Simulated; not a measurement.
An input (the run started spin-polarised, from site moments not listed here, and ended ferromagnetic):

Input:
```yaml
crystal:
  lattice:
    - [-2.5466650402, 2.5466650402, 2.1159583088]
    - [2.5466650402, -2.5466650402, 2.1159583088]
    - [2.5466650402, 2.5466650402, -2.1159583088]
  atoms:
    - { symbol: Fe, position: [0.6677201708, 0.1677201708, 0.8354403417] }
    - { symbol: Fe, position: [0.3322798292, 0.8322798292, 0.1645596583] }
    - { symbol: Fe, position: [0.1677201708, 0.3322798292, 0.5] }
    - { symbol: Fe, position: [0.8322798292, 0.6677201708, 0.5] }
    - { symbol: B, position: [0.25, 0.25, 0.0] }
    - { symbol: B, position: [0.75, 0.75, 0.0] }
kpoints:
  mp_grid: { grid: [13, 13, 13] }
  band_path:
    path:
      - [[0.0, 0.0, 0.0], [0.0, 0.0, 0.5], [-0.5, 0.5, 0.5], [0.0, 0.0, 0.0], [0.4225879891, 0.4225879891, -0.4225879891]]  # Γ-X-M-Γ-Z
      - [[-0.4225879891, 0.5774120109, 0.4225879891], [-0.5, 0.5, 0.5]]  # Z_0-M
      - [[0.0, 0.0, 0.5], [0.25, 0.25, 0.25], [0.0, 0.5, 0.0], [0.0, 0.0, 0.0]]  # X-P-N-Γ
    npoints: 14
hamiltonian:
  xc: r2scan
  pseudopotentials: { kind: paw }
magnetization: { spin_polarized: true }
scf:
  n_extra_bands: 18
  convergence: { dr2_threshold: 0.0000000001 }
  occupations: { method: gaussian, width: 0.05 }
checkpoint: { write: metal.run }
output:
  forces: true
  stress: true
  eigenvalues: true
  cutoff_correction: 700 eV
  dos:
    e_range: [-15.0, 12.0]
    de: 0.05
    nscf_kmesh: { grid: [19, 19, 19] }
    projected: { site_lists: { cell: [B, Fe] } }
```

### Question
How many symmetry operations and irreducible k-points will the run report?

### Answer
16 operations, 196 of 2197 k-points.

### Question
With a cutoff of 500 eV, how many plane waves at Γ?

### Answer
1399.

It took roughly 6 core-minutes on shared server cores.

Space group I4/mcm. The workflow started from a Materials Project entry (that database holds measured and hypothetical structures alike); the Crystallography Open Database files this formula in space group No. 140, but the cells were not matched. Its standing as an ambient phase is unchecked. Symmetry was held in the r²SCAN relaxation; its stability against distortions is not shown here. Spin order of the final state: ferromagnetic, chosen from 5 collinear starts compared on coarse meshes (ties went to the first, and starts can fall back to one state), not a proven ground state. Other orbital occupations within this spin state were not tried.

Potentials: the later of the program's two PAW sets.

The program is a plane-wave DFT code.
